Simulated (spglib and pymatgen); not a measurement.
A powder of Rb2TiCl6 is cubic.

Simulated powder pattern, Cu Kα1, λ = 1.54056 Å (kinematic, ideal powder, no thermal factors, no anomalous dispersion; the 18 strongest lines at most, above 1 %, up to 2θ = 90°):

```csv
2θ (°),I/Imax (%)
15.35,25
17.74,5.1
25.19,49
29.62,5.0
30.97,100
35.92,80
40.33,4.6
44.37,21
47.22,6.2
51.70,50
58.35,11
61.50,34
64.56,16
70.46,12
76.15,7.2
81.70,5.2
84.44,14
87.17,21
```

Assign Miller indices and find the cell.

With 1/d² = (h² + k² + l²)/a², the values of sin²θ stand in the ratios 3 : 4 : 8 : 11 : 12 : 16 : 20 : 24 : 27 : 32 : 40 : 44 : 48 : 56 : 64 : 72 : 76 : 80. Centring F, a = 9.993 Å, b = 9.993 Å, c = 9.993 Å, α = 90.00°, β = 90.00°, γ = 90.00°. Lines: 15.35° (111), 17.74° (200), 25.19° (220), 29.62° (311), 30.97° (222), 35.92° (400), 40.33° (420), 44.37° (422), 47.22° (511)+(333), 51.70° (440), 58.35° (620), 61.50° (622), 64.56° (444), 70.46° (642), 76.15° (800), 81.70° (822)+(660), 84.44° (662), 87.17° (840). The structure behind the pattern has space group Fm-3m (No. 225); the lines alone need not fix it.

The structure is the DFT-relaxed one (GGA, GGA+U or r2SCAN) of Materials Project entry mp-27827. Analysis: spglib and pymatgen, 0.01 Å.
